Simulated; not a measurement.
Is this Ga2GeO stable against decomposition?

Computed with DFT PBE, scalar-relativistic, plane waves, PAW. All cells share a 420 eV cutoff and Γ-centred k meshes spaced at most about 0.3 Å⁻¹ (about 0.25 or finer for metals, 2π included). No spin polarisation.

The zero of energy is the elements' standard structures at the same level (O₂ as a molecule); no fitted shifts are applied.

Temperature and zero-point effects are left out.

The competitors are the elements and 8 reference phases of this chemical system (from databases or known types: Ga2O, Ga2O3, Ga3Ge, Ga4GeO8, GaGe, GaGe3, GaO, GeO2), relaxed at the same level; other known phases may be missing.

The candidate was reached from: Mg2SiPt type (P6_3/mmc).

```yaml
crystal:
  lattice:
    - [4.28647, 0.00000, 0.00000]
    - [-2.14324, 3.71220, 0.00000]
    - [0.00000, 0.00000, 9.09836]
  atoms:
    - { symbol: Ga, position: [0.33333, 0.66667, 0.46974] }
    - { symbol: Ga, position: [0.66667, 0.33333, 0.96974] }
    - { symbol: Ga, position: [0.66667, 0.33333, 0.53026] }
    - { symbol: Ga, position: [0.33333, 0.66667, 0.03027] }
    - { symbol: Ge, position: [0.00000, 0.00000, 0.75000] }
    - { symbol: Ge, position: [0.00000, 0.00000, 0.25000] }
    - { symbol: O, position: [0.66667, 0.33333, 0.75000] }
    - { symbol: O, position: [0.33333, 0.66667, 0.25000] }
```

Task: Into what would it decompose?

Result: Its formation energy is -0.188 eV/atom. The lowest competing mixture at this composition is this:

```csv
phase,space group,source,share of atoms,ΔE_f (eV/atom)
Ga,-,element,0.3333,-0.0013
Ge,-,element,0.2500,-0.0032
Ga2O3,C2/m (No. 12),Materials Project,0.4167,-1.823
```

The lowest database cells of Ga (-0.0013) and Ge (-0.0032) lie slightly below the reference, hence the non-zero entries.

The mixture lies at -0.761 eV/atom, and the candidate lies 0.57 eV/atom above it. The candidate matches no cell in the subsets of the Crystallography Open Database and the Materials Project at hand. The margin is far too high for a likely synthesis.
